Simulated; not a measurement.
An input:

Input:
```yaml
crystal:
  lattice:
    - [0.0, 2.893190317, 2.893190317]
    - [2.893190317, 0.0, 2.893190317]
    - [2.893190317, 2.893190317, 0.0]
  atoms:
    - { symbol: Rb, position: [0.5, 0.5, 0.5] }
    - { symbol: H, position: [0.0, 0.0, 0.0] }
kpoints:
  mp_grid: { grid: [8, 8, 8] }
  band_path:
    path:
      - [[0.0, 0.0, 0.0], [0.5, 0.0, 0.5], [0.625, 0.25, 0.625]]  # Γ-X-U
      - [[0.375, 0.375, 0.75], [0.0, 0.0, 0.0], [0.5, 0.5, 0.5], [0.5, 0.25, 0.75], [0.5, 0.0, 0.5]]  # K-Γ-L-W-X
      - [VBM, CBM]
    npoints: 18
basis: { xc_grid: 2 }
hamiltonian:
  xc: lda
  pseudopotentials: { kind: paw }
scf:
  n_extra_bands: 8
  convergence: { dr2_threshold: 0.0000000001 }
  occupations: { method: fixed }
checkpoint: { write: static.run }
output:
  forces: true
  stress: true
  eigenvalues: true
  cutoff_correction: 700 eV
  dos:
    e_range: [-15.0, 12.0]
    de: 0.05
    nscf_kmesh: { grid: [13, 13, 13] }
    projected: { site_lists: { cell: [H, Rb] } }
```

How many symmetry operations and irreducible k-points will the run report?

48 operations, 29 of 512 k-points.

With a cutoff of 420 eV, how many plane waves at Γ?

941.

It took roughly 7 core-seconds on shared server cores.

Space group Fm-3m (rock salt). The first step of the workflow began from a Materials Project structure, measured or hypothetical; the Crystallography Open Database files this formula in space group No. 225, but the cells were not matched. Its standing as an ambient phase is unchecked. The LDA relaxation kept the symmetry of its start; phonons on a q-mesh show no instability.

Potentials: the later of the program's two PAW sets.

The program is a plane-wave DFT code.
